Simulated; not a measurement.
Course of a relaxation: TaO₃

A trial structure of TaO₃ was built thus: random cell by space group and Wyckoff sites (Cmmm, No. 65). Lengths were set from tabulated atomic sizes, so they are only a guess.

```cif
data_structure
_symmetry_space_group_name_H-M 'P 1'
_symmetry_Int_Tables_number 1
_cell_length_a 3.6397
_cell_length_b 3.6397
_cell_length_c 4.0082
_cell_angle_alpha 90.000
_cell_angle_beta 90.000
_cell_angle_gamma 108.473
_cell_volume 50.36
loop_
_atom_site_label
_atom_site_type_symbol
_atom_site_fract_x
_atom_site_fract_y
_atom_site_fract_z
_atom_site_occupancy
Ta1 Ta 0.50000 0.50000 0.00000 1
O1 O 0.00000 0.00000 0.76560 1
O2 O 0.00000 0.00000 0.23440 1
O3 O 0.50000 0.50000 0.50000 1
```

Theory: DFT PBE, scalar-relativistic, plane waves, PAW. Cutoff 420 eV, Gaussian smearing, Γ-centred meshes. Cell and atoms relax first on a coarse mesh and then on a finer one. In between, the cell is made exact in the group found at 0.06 Å. In metals the finer mesh still leaves noise of several meV/atom or more. The steps can't lower the symmetry of their start. No spin polarisation in the relaxation; trial moments died out in a coarse test.

Steps on the 6×6×4 mesh (4 atoms, 13 steps). The free energy counts from the last step; some steps are skipped; the plane-wave basis is renewed at times, which shifts energy and pressure.

| step | ΔF (meV/atom) | V (Å³/atom) | P (GPa) | largest force component (eV/Å) |
| --- | --- | --- | --- | --- |
| 1 | 293.4 | 12.59 | -20.34 | 0.861 |
| 2 | 175.1 | 11.34 | -7.12 | 0.436 |
| 4 | 103.0 | 10.18 | 0.54 | 0.235 |
| 5 | 50.8 | 9.76 | 1.78 | 0.336 |
| 6 | 13.4 | 9.34 | 7.12 | 0.341 |
| 8 | -0.5 | 9.73 | -1.82 | 0.122 |
| 9 | -1.7 | 9.64 | -0.17 | 0.053 |
| 10 | -1.8 | 9.64 | 0.04 | 0.006 |
| 12 | -0.1 | 9.62 | 0.00 | 0.000 |
| 13 | 0.0 | 9.62 | -0.01 | 0.000 |

Steps on the 14×14×12 mesh (4 atoms, 11 steps). The free energy counts from the last step; the plane-wave basis is renewed at times, which shifts energy and pressure.

| step | ΔF (meV/atom) | V (Å³/atom) | P (GPa) | largest force component (eV/Å) |
| --- | --- | --- | --- | --- |
| 1 | 10.2 | 9.62 | 0.77 | 0.054 |
| 2 | 5.5 | 9.54 | 0.96 | 0.134 |
| 3 | 3.7 | 9.38 | -1.66 | 0.497 |
| 4 | 0.7 | 9.49 | -0.35 | 0.161 |
| 5 | -0.8 | 9.40 | 1.01 | 0.088 |
| 6 | -0.6 | 9.42 | -0.81 | 0.081 |
| 7 | -0.8 | 9.42 | -0.04 | 0.006 |
| 8 | -0.8 | 9.41 | 0.00 | 0.000 |
| 9 | 0.0 | 9.41 | -0.22 | 0.001 |
| 10 | -0.1 | 9.40 | -0.01 | 0.001 |
| 11 | 0.0 | 9.40 | -0.02 | 0.001 |

The relaxed structure:

```cif
data_structure
_symmetry_space_group_name_H-M 'P 1'
_symmetry_Int_Tables_number 1
_cell_length_a 3.0827
_cell_length_b 3.0827
_cell_length_c 3.9573
_cell_angle_alpha 90.000
_cell_angle_beta 90.000
_cell_angle_gamma 90.000
_cell_volume 37.61
loop_
_atom_site_label
_atom_site_type_symbol
_atom_site_fract_x
_atom_site_fract_y
_atom_site_fract_z
_atom_site_occupancy
Ta1 Ta 0.50000 0.50000 0.00000 1
O1 O 0.00000 0.00000 0.76416 1
O2 O 0.00000 0.00000 0.23584 1
O3 O 0.50000 0.50000 0.50000 1
```

The symmetry goes from Cmmm (No. 65) to P4/mmm (No. 123). The volume per atom shrinks by 25.3 %, from 12.6 to 9.4 Å³. The shortest distance goes from 1.88 Å (O–O) to 1.87 Å (O–O). The energy falls by about 0.28 eV/atom (the start's value is from the coarse mesh). Around Ta lie 2 O at 1.98 Å, 8 O at 2.37 Å and 4 Ta at 3.08 Å; O on a site of symmetry 4mm has 1 O at 1.87 Å, 1 O at 2.09 Å, 4 Ta at 2.37 Å and 4 O at 2.42 Å; around O on a site of symmetry 4/mmm lie 2 Ta at 1.98 Å and 8 O at 2.42 Å.

* Volume per atom: 9.40 Å³
* Density: 10.11 g/cm³
* Formation energy: −0.99 eV/atom
* Gap on the 14×14×12 mesh of the 4-atom cell: 0 eV (a metal)

Formation energies are uncorrected and refer to the elements' standard structures at the same level (O₂ as a molecule).

The last run used Gaussian smearing of 0.10 eV. Spin–orbit coupling, which can matter for Ta, is left out. An odd number of electrons in the primitive cell allows no gap without spin; a larger cell or a magnetic state could open one. A structure relaxed within its symmetry needn't be a true minimum. In all, the 3 runs took 2.9 min on 1 thread of Arm Neoverse V1, on a shared host. Another cell of TaO3 relaxed alike, in Pm-3m, lies 1.25 eV/atom lower, so this cell isn't the stable form at this level.
